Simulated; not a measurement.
Input and command of a plane-wave DFT calculation:

```yaml
crystal:
  lattice:
    - [3.8557001623, 0.0, 0.0]
    - [0.0, 3.8557001623, 0.0]
    - [0.0, 0.0, 3.8557001623]
  atoms:
    - { symbol: B, position: [0.0, 0.0, 0.0] }
    - { symbol: Ru, position: [0.5, 0.0, 0.0] }
    - { symbol: Ru, position: [0.0, 0.5, 0.0] }
    - { symbol: Ru, position: [0.0, 0.0, 0.5] }
basis:
  ecutwfc: 420
kpoints:
  mp_grid: { grid: [4, 4, 4] }
hamiltonian:
  xc: pbe
scf:
  occupations: { method: gaussian, width: 0.1 }
  lower_state_search: "off"
output:
  forces: true
  stress: true
  eigenvalues: true
relax:
  adjacent_minimum: "off"
  f_tol: 0.04
  max_steps: 70
  cell: { stress_tol: 0.4 }
```

```bash
dft run input.yaml --threads 1 --pin off --max-ram 2560MiB --backend cpu --events-out ev --progress --plain --runs-dir out
```

Processor: Arm Neoverse V1, 1 thread, on a host shared with other jobs.

**Question.** Estimate time, memory and problem size.

**Answer.** About 7.2 s on 1 thread of Arm Neoverse V1, with other jobs on the host, peak memory 0.3 GiB. It solves 31 bands at 10 k points (the mesh reduced by the symmetry that the task leaves, which can be less than the crystal's) with about 1237 plane waves (on the last cell), in 27 SCF iterations over 5 ionic steps.
